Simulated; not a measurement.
A starting guess for K4Si23:

```yaml
crystal:
  lattice:
    - [-5.02500, 5.02500, 5.02500]
    - [5.02500, -5.02500, 5.02500]
    - [5.02500, 5.02500, -5.02500]
  atoms:
    - { symbol: Si, position: [0.00000, 0.00000, 0.00000] }
    - { symbol: Si, position: [0.27146, 0.27146, 0.27146] }
    - { symbol: Si, position: [0.00000, 0.00000, 0.72854] }
    - { symbol: Si, position: [0.00000, 0.72854, 0.00000] }
    - { symbol: Si, position: [0.72854, 0.00000, 0.00000] }
    - { symbol: Si, position: [0.50000, 0.25000, 0.75000] }
    - { symbol: Si, position: [0.50000, 0.75000, 0.25000] }
    - { symbol: Si, position: [0.75000, 0.50000, 0.25000] }
    - { symbol: Si, position: [0.25000, 0.50000, 0.75000] }
    - { symbol: Si, position: [0.25000, 0.75000, 0.50000] }
    - { symbol: Si, position: [0.75000, 0.25000, 0.50000] }
    - { symbol: Si, position: [0.44082, 0.44082, 0.16589] }
    - { symbol: Si, position: [0.27493, 0.27493, 0.83411] }
    - { symbol: Si, position: [0.72507, 0.55918, 0.00000] }
    - { symbol: Si, position: [0.55918, 0.72507, 0.00000] }
    - { symbol: Si, position: [0.16589, 0.44082, 0.44082] }
    - { symbol: Si, position: [0.83411, 0.27493, 0.27493] }
    - { symbol: Si, position: [0.00000, 0.72507, 0.55918] }
    - { symbol: Si, position: [0.00000, 0.55918, 0.72507] }
    - { symbol: Si, position: [0.44082, 0.16589, 0.44082] }
    - { symbol: Si, position: [0.27493, 0.83411, 0.27493] }
    - { symbol: Si, position: [0.55918, 0.00000, 0.72507] }
    - { symbol: Si, position: [0.72507, 0.00000, 0.55918] }
    - { symbol: K, position: [0.64000, 0.64000, 0.64000] }
    - { symbol: K, position: [0.00000, 0.00000, 0.36000] }
    - { symbol: K, position: [0.00000, 0.36000, 0.00000] }
    - { symbol: K, position: [0.36000, 0.00000, 0.00000] }
```

### Question
What pressure and largest force component does plane-wave PAW PBE find here?

### Answer
6.2 GPa and 0.40 eV/Å.

### Question
Cell and atoms are relaxed under the start's symmetry. What changes?

### Answer
The volume grows by 7.5 % and the energy changes by -33 meV/atom; space group I-43m. Structure at the end of this first relaxation, on a coarse k-mesh:
```yaml
crystal:
  lattice:
    - [-5.14748, 5.14748, 5.14748]
    - [5.14748, -5.14748, 5.14748]
    - [5.14748, 5.14748, -5.14748]
  atoms:
    - { symbol: Si, position: [0.00000, 0.00000, 0.00000] }
    - { symbol: Si, position: [0.26788, 0.26788, 0.26788] }
    - { symbol: Si, position: [0.00000, 0.00000, 0.73212] }
    - { symbol: Si, position: [0.00000, 0.73212, 0.00000] }
    - { symbol: Si, position: [0.73212, 0.00000, 0.00000] }
    - { symbol: Si, position: [0.50000, 0.25000, 0.75000] }
    - { symbol: Si, position: [0.50000, 0.75000, 0.25000] }
    - { symbol: Si, position: [0.75000, 0.50000, 0.25000] }
    - { symbol: Si, position: [0.25000, 0.50000, 0.75000] }
    - { symbol: Si, position: [0.25000, 0.75000, 0.50000] }
    - { symbol: Si, position: [0.75000, 0.25000, 0.50000] }
    - { symbol: Si, position: [0.43969, 0.43969, 0.16433] }
    - { symbol: Si, position: [0.27536, 0.27536, 0.83567] }
    - { symbol: Si, position: [0.72464, 0.56031, 0.00000] }
    - { symbol: Si, position: [0.56031, 0.72464, 0.00000] }
    - { symbol: Si, position: [0.16433, 0.43969, 0.43969] }
    - { symbol: Si, position: [0.83567, 0.27536, 0.27536] }
    - { symbol: Si, position: [0.00000, 0.72464, 0.56031] }
    - { symbol: Si, position: [0.00000, 0.56031, 0.72464] }
    - { symbol: Si, position: [0.43969, 0.16433, 0.43969] }
    - { symbol: Si, position: [0.27536, 0.83567, 0.27536] }
    - { symbol: Si, position: [0.56031, 0.00000, 0.72464] }
    - { symbol: Si, position: [0.72464, 0.00000, 0.56031] }
    - { symbol: K, position: [0.62013, 0.62013, 0.62013] }
    - { symbol: K, position: [0.00000, 0.00000, 0.37987] }
    - { symbol: K, position: [0.00000, 0.37987, 0.00000] }
    - { symbol: K, position: [0.37987, 0.00000, 0.00000] }
```

The start of the workflow was typed in or built on a structure type; neither database checked (COD, Materials Project) lists it. COD files the formula under space group No. 223, so this cell is another polymorph or a model. Its standing as an ambient phase is unchecked. Symmetry was held in the PBE relaxation; its stability against distortions is not shown here.

Potentials: the later of the program's two PAW sets.
